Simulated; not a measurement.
TaMo (rock salt), relaxed and computed with several functionals (plane waves, PAW).

```
functional  a (Å)  ΔH_f (eV/atom)  B₀ by P(V) fit (GPa)
----------  -----  --------------  --------------------
PBE         5.340            1.01                   168
r²SCAN        ___             ___                   ___
PBEsol      5.277            1.06                   180
```

**Question.** What belongs in the gaps?

**Answer.** 
- r²SCAN, a (Å): 5.311
- r²SCAN, ΔH_f (eV/atom): 1.07
- r²SCAN, B₀ by P(V) fit (GPa): 177

Typed or built starts, not in the databases checked: TaMo, rock salt. Unstable at this level: TaMo, rock salt with r²SCAN; TaMo, rock salt with PBEsol. All cells were relaxed under the symmetry of their starts (and spin orders); stability against distortions was not tested throughout. Rows with no word on spin ran without spin polarisation. Spin–orbit coupling is left out wherever it is not named.

Potentials: the earlier of the program's two PAW sets. The files were generated under PBE; for other functionals the program regenerates the frozen cores, and for LDA and PBEsol the local potential too.

The program is a plane-wave DFT code.

Formation energies count from the lowest solids of the elements computed at the same level, not from gases.
